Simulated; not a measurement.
Computed with DFT PBE, scalar-relativistic, plane waves, PAW, and for the lanthanide a 4f-in-core norm-conserving potential. All cells share a 690 eV cutoff and Γ-centred k meshes spaced at most about 0.3 Å⁻¹ (about 0.25 or finer for metals, 2π included). No spin polarisation.

Temperature and zero-point effects are left out.

Question: Which of these relaxed structures of SmO₃ is the lowest in energy?
A.

```
CELL_PARAMETERS angstrom
3.54823 0.00000 0.00000
0.00000 3.54823 0.00000
0.00000 0.00000 3.54823
ATOMIC_POSITIONS crystal
Sm 0.00000 0.00000 0.00000
O 0.00000 0.50000 0.50000
O 0.50000 0.50000 0.00000
O 0.50000 0.00000 0.50000
```

B.

```
CELL_PARAMETERS angstrom
4.09382 0.00000 0.00000
-2.04691 3.54535 0.00000
0.00000 0.00000 4.46927
ATOMIC_POSITIONS crystal
Sm 0.00000 0.00000 0.50000
O 0.00000 0.00000 0.00000
O 0.33333 0.66667 0.66520
O 0.33333 0.66667 0.33480
```

C.

```
CELL_PARAMETERS angstrom
4.01353 0.00000 0.00000
1.74189 4.14058 0.00000
0.02949 1.90279 6.42998
ATOMIC_POSITIONS crystal
Sm 0.94226 0.98347 0.97681
Sm 0.36384 0.12785 0.46908
O 0.55561 0.63161 0.86240
O 0.26238 0.71501 0.32307
O 0.86856 0.10854 0.62983
O 0.33201 0.22681 0.05892
O 0.27644 0.50780 0.85628
O 0.89891 0.69891 0.32362
```

Answer: C. The next of these, B, lies 0.40 eV/atom higher. Forms: C P1; B P-6m2; A Pm-3m. Counting O atoms around Sm (those within 1.25 times the shortest such distance or 1.15 times the sum of covalent radii, 1.27 where that leaves under three; a plus sign parts nearer from farther groups; a slash parts the counts of unlike sites): C has Sm 8/12; B has Sm 2+6; A has Sm 12. C holds O–O units of three or more atoms (shortest 1.44 Å); B holds O–O pairs (shortest 1.48 Å, as in peroxide) (bonds between like non-metal atoms; other contacts aren't counted). Origin: A and B, invented; C, invented, then shaken at random and relaxed again.

In P-6m2, Pm-3m an odd number of valence electrons (the lanthanide is held trivalent, its 4f shell in the core) allows no gap without spin; another valence of the lanthanide, a larger cell or a magnetic state could open one. Cells relaxed within their symmetry can be saddle points. Some types were kept out of the candidates beforehand, so the set may lack a known form.

The lanthanide is trivalent by construction, without f bands, f moments or other valences.
